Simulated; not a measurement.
HfSiO in space group P4/nmm (No. 129; Hf on 2c, Si on 2a, O on 2c) at seven volumes, PBEsol (plane waves, PAW), shape and atoms relaxed at each. One row is withheld.

| V (Å³/atom) | P (GPa) |
|---|---|
| 11.641 | 21.82 |
| 12.025 | 13.31 |
| 12.409 | 6.06 |
| 12.793 | 0.00 |
| 13.176 | -5.16 |
| 13.560 | ? |
| 13.944 | -13.10 |

Fit the shown pressures and predict the withheld one.

Third-order Birch–Murnaghan: P = (3/2)B₀(x^(7/2) − x^(5/2))[1 + (3/4)(B′ − 4)(x − 1)] with x = (V₀/V)^(2/3). Least squares on the six rows gives V₀ = 12.792 Å³/atom, B₀ = 185.8 GPa, B′ = 4.65. At V = 13.560, x = 0.9619 and P = -9.46 GPa. The run itself gave -9.45 GPa.

The start of the workflow was typed in or built on a structure type; neither database checked (COD, Materials Project) lists it. Whether it is the stable phase at ambient conditions was not checked. The cell was relaxed with PBEsol under the symmetry of its start; whether a distortion lowers the energy is not shown. The run is not spin-polarised. Scalar-relativistic: spin–orbit coupling is off unless named, which matters more the heavier the elements.

Potentials: the earlier of the program's two PAW sets. The files were generated under PBE; for other functionals the program regenerates the frozen cores, and for LDA and PBEsol the local potential too.
